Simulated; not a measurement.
## RbP₂: competing structures

Method: DFT PBE, scalar-relativistic, plane waves, PAW. Settings: cutoff 420 eV, Γ-centred meshes spaced at most about 0.3 Å⁻¹, and about 0.25 Å⁻¹ or finer for metals (2π included), Gaussian smearing. No spin polarisation.

The zero of energy is the elements' standard structures at the same level; no fitted shifts are applied. The references include black phosphorus.

All energies are static (0 K, no zero-point motion). The comparison covers the computed candidates alone. In P6/mmm, R-3m, P4/mmm, Fm-3m an odd number of electrons in the primitive cell allows no gap without spin; a larger cell or a magnetic state could open one. The reference form of P is held partly by dispersion forces, which this level lacks.

Invented guesses were relaxed alike, and ends that match in structure were merged. ΔE counts from the first row. Coordination counts P atoms around Rb (those within 1.25 times the shortest such distance or 1.15 times the sum of covalent radii; a plus sign parts nearer from farther groups). The ends were matched against large subsets of the Crystallography Open Database and the Materials Project, so a missing match doesn't prove that a structure is unreported.

| # | reached from | type and space group | atoms | Å³/atom | coordination | ΔE (meV/atom) | gap on mesh (eV) | in databases |
| --- | --- | --- | --- | --- | --- | --- | --- | --- |
| 1 | AlB2 type (P6/mmm) | AlB2, P6/mmm (No. 191) | 3 | 26.9 | Rb 12 | 0 | 0.00 | no match |
| 2 | random cell | R-3m (No. 166) | 3 | 31.5 | Rb 8+6 | 66 | 0.00 | no match |
| 3 | random cell | P4/mmm (No. 123) | 3 | 24.2 | Rb 8 | 115 | 0.00 | no match |
| 4 | fluorite type (Fm-3m) | fluorite, Fm-3m (No. 225) | 3 | 30.5 | Rb 8 | 1441 | 0.00 | no match |

The lowest: Space group P6/mmm (No. 191), hexagonal, a = 4.164 Å, c = 5.374 Å. Rb has 12 P at 3.61 Å; around P lie 3 P at 2.40 Å and 6 Rb at 3.61 Å. Its energy over the elements is −0.13 eV/atom. Whether it is stable depends on the other phases of the system, which aren't compared here. An observed structure of this formula, if there is one, may be missing.

```
CELL_PARAMETERS angstrom
4.16356 0.00000 0.00000
-2.08178 3.60575 0.00000
0.00000 0.00000 5.37357
ATOMIC_POSITIONS crystal
Rb 0.00000 0.00000 0.00000
P 0.33333 0.66667 0.50000
P 0.66667 0.33333 0.50000
```

The second: Space group R-3m (No. 166), trigonal, a = 5.980 Å, c = 9.159 Å. Rb is surrounded by 8 P at 3.49–3.58 Å and 6 P at 4.28 Å; around P lie 1 P at 2.00 Å and 4 Rb at 3.49–3.58 Å. Counting P atoms around Rb, the first has Rb 12 and the second has Rb 8+6. The first holds P–P nets (shortest 2.40 Å); the second holds P–P pairs (shortest 2.00 Å). Cells relaxed within their symmetry can be saddle points.

```cif
data_structure
_symmetry_space_group_name_H-M 'R-3m:H'
_symmetry_Int_Tables_number 166
_cell_length_a 5.9798
_cell_length_b 5.9798
_cell_length_c 9.1588
_cell_angle_alpha 90.000
_cell_angle_beta 90.000
_cell_angle_gamma 120.000
_cell_volume 283.63
loop_
_atom_site_label
_atom_site_type_symbol
_atom_site_symmetry_multiplicity
_atom_site_Wyckoff_symbol
_atom_site_fract_x
_atom_site_fract_y
_atom_site_fract_z
_atom_site_occupancy
Rb1 Rb 3 a 0.00000 0.00000 0.00000 1
P1 P 6 c 0.33333 0.66667 0.05755 1
```

Some structure types and database cells were kept out of the candidates from the start, so a known form may be missing.
